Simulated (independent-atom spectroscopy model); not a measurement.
Computed as the mass-weighted sum of elemental attenuation coefficients from the Elam tables.

Question: What fraction of a narrow beam of 300 keV photons passes 24 mm of Na₄ThMo₄O₁₆ (density 3.946 g/cm³)?

Answer: The formula mass is 963.8 g/mol (xraylib weights).

```
element  atoms  mass fraction  μ/ρ (cm²/g)   product
     Na      4         0.0955       0.1029  0.009826
     Th      1         0.2407       0.4939    0.1189
     Mo      4         0.3982       0.1379   0.05490
      O     16         0.2656       0.1070   0.02841
```

The sum is μ/ρ = 0.2120 cm²/g, so μ = 0.8367 cm⁻¹ and the transmission is exp(−μt) = 0.134.
